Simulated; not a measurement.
CdTe:
```yaml
crystal:
  lattice:
    - [4.67495, 0.00000, 0.00000]
    - [-2.33748, 4.04863, 0.00000]
    - [0.00000, 0.00000, 7.66502]
  atoms:
    - { symbol: Cd, position: [0.33333, 0.66667, 0.00023] }
    - { symbol: Cd, position: [0.66667, 0.33333, 0.50023] }
    - { symbol: Te, position: [0.33333, 0.66667, 0.37477] }
    - { symbol: Te, position: [0.66667, 0.33333, 0.87477] }
```

Relaxed with PBE. Special points in fractions of this cell's reciprocal vectors: Γ (0.000, 0.000, 0.000); M (0.500, 0.000, 0.000); K (0.333, 0.333, 0.000); A (0.000, 0.000, 0.500); L (0.500, 0.000, 0.500); H (0.333, 0.333, 0.500).

List the band energies nearest the valence-band maximum at these points for PBE in a plane-wave PAW code.

In eV from the valence-band maximum; about four levels below and three above (degenerate sets whole), none deeper than 8.9 eV; points with the same levels are listed once.

| k | below | above |
|---|---|---|
| Γ | -0.71 -0.71 -0.06 0.00 0.00 | 0.62 1.60 4.59 4.59 |
| M | -2.43 -1.66 -1.26 -0.70 | 2.49 2.58 4.14 |
| K | -2.71 -1.74 -1.74 -1.58 | 3.50 3.94 3.94 |
| A | -0.38 -0.38 -0.38 -0.38 | 1.93 1.93 5.02 5.02 5.02 5.02 |
| L | -1.28 -1.28 -1.23 -1.23 | 2.25 2.25 3.88 3.88 |
| H | -2.21 -2.21 -1.04 -1.04 | 2.85 2.85 5.08 5.08 |

Space group P6_3mc (wurtzite). The first step of the workflow began from a Materials Project structure, measured or hypothetical; the Crystallography Open Database copy checked does not list it. It is not the phase usual at ambient conditions (space group No. 216). The cell was relaxed with PBE under the symmetry of its start; whether a distortion lowers the energy is not shown. Spin–orbit coupling is left out wherever it is not named.

Potentials: the later of the program's two PAW sets.
